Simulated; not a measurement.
ZrSi$_{2}$ (C49 type, space group Cmcm)

```xyz
6
Lattice="1.8443 -7.4292 0.0000 1.8443 7.4292 0.0000 0.0000 0.0000 3.6668" Properties=species:S:1:pos:R:3 pbc="T T T"
Si     1.8443    -6.6606     2.7501
Si     1.8443     6.6606     0.9167
Si     1.8443     3.7175     2.7501
Si     1.8443    -3.7175     0.9167
Zr     1.8443    -1.5726     2.7501
Zr     1.8443     1.5726     0.9167
```

The slice is a (010) plane (indices of the conventional cell) through the point (0.948, 0.052, 0.750) (fractional), spanned by u = [001] and v = [110] in vectors of this cell: u (3.67 Å) and v (3.69 Å, at 90° to u). It covers one period; positions are fractions (u, v).

Level of theory: r2SCAN (plane waves to 500 eV, PAW, scalar-relativistic). k mesh 13×13×13. Inside the PAW spheres the values are not all-electron values, and peaks at nuclei hang on which shells count as valence. Relaxed ZrSi2 has the space group of a phase filed in the COD or a table of measured cells, and wasn't matched to it further. ZrSi2 is run without spin polarisation. ZrSi2 was relaxed with its symmetry unable to fall.

### Question
Sketch the valence electron density on this plane as a map.

### Answer
```
|..::==********++++======++++********==::|
|====++********++++======++++********++==|
|++**********++++++======++++++**********|
|************++++++======++++++**********|
|********++++++++++++++++++++++++++******|
|++++++++++++++++++******++++++++++++++++|
|++++++++==++++****######****++++==++++++|
|==========++++**%%%%%%%%%%**++++========|
|============**##%%@@@@@@%%##**==========|
|--------====**##%%@@@@@@%%##**====------|
|============**##%%@@@@@@%%##**==========|
|==========++++**%%%%%%%%%%**++++========|
|++++++++==++++****######****++++==++++++|
|++++++++++++++++++******++++++++++++++++|
|********++++++++++++++++++++++++++******|
|************++++++======++++++**********|
|++**********++++++======++++++**********|
|====++********++++======++++********++==|
|..::==********++++======++++********==::|
|  ..==++******++++======++++******++==..|
```
Scale: ten equal steps from -1.45 (start of ' ') to 0.17 (end of '@'), in the order ' .:-=+*#%@'. Values: log₁₀ of the valence density in e/Å³. The map has 20 points along u (two characters each, u = 0 at the left) and 20 along v (v = 0 in the bottom row). The scale is logarithmic, as a density can span decades between atoms and voids.
